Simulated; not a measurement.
An input:

Input:
```yaml
crystal:
  lattice:
    - [4.3108073171, 0.0, 0.0]
    - [-2.1554036586, 3.7332686475, 0.0]
    - [0.0, 0.0, 5.7898902716]
  atoms:
    - { symbol: Ba, position: [0.3333333333, 0.6666666667, 0.25] }
    - { symbol: Ba, position: [0.6666666667, 0.3333333333, 0.75] }
    - { symbol: F, position: [0.0, 0.0, 0.5] }
    - { symbol: F, position: [0.0, 0.0, 0.0] }
    - { symbol: F, position: [0.6666666667, 0.3333333333, 0.25] }
    - { symbol: F, position: [0.3333333333, 0.6666666667, 0.75] }
kpoints:
  mp_grid: { grid: [8, 8, 5] }
  band_path:
    path:
      - [[0.0, 0.0, 0.0], [0.5, 0.0, 0.0], [0.3333333333, 0.3333333333, 0.0], [0.0, 0.0, 0.0], [0.0, 0.0, 0.5], [0.5, 0.0, 0.5], [0.3333333333, 0.3333333333, 0.5], [0.0, 0.0, 0.5]]  # Γ-M-K-Γ-A-L-H-A
      - [[0.5, 0.0, 0.5], [0.5, 0.0, 0.0]]  # L-M
      - [[0.3333333333, 0.3333333333, 0.5], [0.3333333333, 0.3333333333, 0.0]]  # H-K
      - [VBM, CBM]
    npoints: 12
basis: { xc_grid: 2 }
hamiltonian:
  xc: lda
  pseudopotentials: { kind: paw }
scf:
  n_extra_bands: 12
  convergence: { dr2_threshold: 0.0000000001 }
  occupations: { method: fixed }
checkpoint: { write: static.run }
output:
  forces: true
  stress: true
  eigenvalues: true
  cutoff_correction: 700 eV
  dos:
    e_range: [-15.0, 12.0]
    de: 0.05
    nscf_kmesh: { grid: [11, 11, 7] }
    projected: { site_lists: { cell: [Ba, F] } }
```

**Question.** How many symmetry operations and irreducible k-points will the run report?

**Answer.** 24 operations, 30 of 320 k-points.

**Question.** With a cutoff of 420 eV, how many plane waves at Γ?

**Answer.** 1813.

It took about 60 core-seconds (a rough figure) on shared server cores.

Space group P6_3/mmc. The first step of the workflow began from a Materials Project structure, measured or hypothetical; the Crystallography Open Database copy checked does not list it. It is not the phase usual at ambient conditions (space group No. 225). The LDA relaxation kept the symmetry of its start; its stability against distortions is not shown here. Scalar-relativistic: spin–orbit coupling is off unless named, which matters more the heavier the elements.

Potentials: the later of the program's two PAW sets.

The program is a plane-wave DFT code.
